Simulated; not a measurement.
GeTe:
```cif
data_Ge3Te3
_chemical_formula_sum 'Ge3 Te3'
_space_group_name_H-M_alt 'R3m :H'
_space_group_IT_number 160
_space_group_name_Hall 'R 3 -2"'
_cell_length_a 4.17753
_cell_length_b 4.17753
_cell_length_c 11.00937
_cell_angle_alpha 90.000
_cell_angle_beta 90.000
_cell_angle_gamma 120.000
loop_
_atom_site_label
_atom_site_type_symbol
_atom_site_symmetry_multiplicity
_atom_site_Wyckoff_symbol
_atom_site_fract_x
_atom_site_fract_y
_atom_site_fract_z
_atom_site_occupancy
Ge1 Ge 3 a 0.00000 0.00000 0.23195 1
Te1 Te 3 a 0.00000 0.00000 0.76805 1
```
(The calculation used a cell of 2 atoms; values per cell refer to that cell.)

Relaxed at zero pressure with HSE06 (plane waves, PAW).

The volume is raised by 3 % and shape and atoms relax at that volume. What pressure results, and how do the axes share the change?

-0.9 GPa; a 0.5 %, b 0.5 %, c 2.0 %; the energy rises by 2 meV/atom.

Give the new structure.


Space group R3m, hexagonal axes (No. 160); a = b = 4.1975 Å, c = 11.2319 Å, α = β = 90.00°, γ = 120.00°

```csv
atom,site,symmetry,x,y,z
Ge,3a,3m,0.0000,0.0000,0.2305
Te,3a,3m,0.0000,0.0000,0.7695
```

The phase is kept; no other phase was compared at this pressure.

The HSE06 relaxation kept the symmetry of its start. Spin–orbit coupling is left out wherever it is not named.

Potentials: the later of the program's two PAW sets.
